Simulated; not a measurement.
# Zn: computed property card

Zn:
```yaml
crystal:
  lattice:
    - [0.00000, 2.82640, 2.82640]
    - [2.82640, 0.00000, 2.82640]
    - [2.82640, 2.82640, 0.00000]
  atoms:
    - { symbol: Zn, position: [0.00000, 0.00000, 0.00000] }
    - { symbol: Zn, position: [0.25000, 0.25000, 0.25000] }
```

Space group Fd-3m (No. 227), diamond; conventional cell a = b = c = 5.6528 Å, α = β = γ = 90.00°.

Method: plane-wave PAW PBEsol. Structure relaxed to zero pressure with the same functional. Other levels are named where they apply.

Cell and energy:

| Item | Result |
|---|---|
| Volume per atom | 22.58 Å³ |
| Density | 4.81 g/cm³ |

Electronic structure:

| Item | Value |
|---|---|
| Electronic character | metallic (no gap) |
| Density of states at the Fermi level | 0.42 states/eV per atom (mean over ±0.08 eV) |

Mechanics:

| Quantity | Value |
|---|---|
| Bulk modulus (Birch–Murnaghan fit) | 359 kbar |
| Pressure derivative B′ | 5.5 |
| Elastic constants (relaxed ions, GPa) | C11 = 24.2, C12 = 41.5, C44 = -15.8 |
| Mechanical stability | unstable (C has a negative eigenvalue) |

Phonons:

| Property | Value |
|---|---|
| Highest zone-centre frequency | 174 cm^-1 |
| Zone-centre stability | no imaginary mode at Γ |

The start of the workflow was typed in or built on a structure type; neither database checked (COD, Materials Project) lists it. It is not the phase usual at ambient conditions (space group No. 194). The cell was relaxed with PBEsol under the symmetry of its start. As this level gives no gap, shear constants depend on the k-mesh and smearing (Fermi–Dirac, 0.1 eV here). As this level gives no gap, phonon frequencies hold no LO–TO term and depend on the k-mesh and smearing (Fermi–Dirac, 0.1 eV here).

Potentials: the earlier of the program's two PAW sets. The files were generated under PBE; for other functionals the program regenerates the frozen cores, and for LDA and PBEsol the local potential too.
